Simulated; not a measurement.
A starting guess for NbCuN$_{2}$:

```xyz
4
Lattice="1.5982 0.9227 5.9278 -1.5982 0.9227 5.9278 0.0000 -1.8454 5.9278" Properties=species:S:1:pos:R:3 pbc="T T T"
Nb     0.0000     0.0000     8.8917
Cu     0.0000     0.0000     0.0000
N      0.0000     0.0000     1.8840
N      0.0000     0.0000    15.8994
```

Spin-polarised; directions of the starting spins, atom by atom: ↑ ↑ 0 0.

Q: What pressure and largest force component does the unnamed program at the PBEsol level (PAW) find here?

A: -14.0 GPa and 0.09 eV/Å.

Q: Cell and atoms are relaxed under the start's symmetry. What changes?

A: The volume shrinks by 7.2 % and the energy changes by -45 meV/atom; space group R-3m. Structure at the end of this first relaxation, on a coarse k-mesh:
```xyz
4
Lattice="1.5607 0.9011 5.7667 -1.5607 0.9011 5.7667 0.0000 -1.8021 5.7667" Properties=species:S:1:pos:R:3 pbc="T T T"
Nb     0.0000     0.0000     8.6500
Cu     0.0000     0.0000     0.0000
N      0.0000     0.0000     1.8217
N      0.0000     0.0000    15.4784
```

The start of the workflow was typed in or built on a structure type; neither database checked (COD, Materials Project) lists it. Whether it is the stable phase at ambient conditions was not checked. Symmetry was held in the PBEsol relaxation; whether a distortion lowers the energy is not shown. The workflow began spin-polarised and lost its moments.

Potentials: the earlier of the program's two PAW sets. The files were generated under PBE; for other functionals the program regenerates the frozen cores, and for LDA and PBEsol the local potential too.
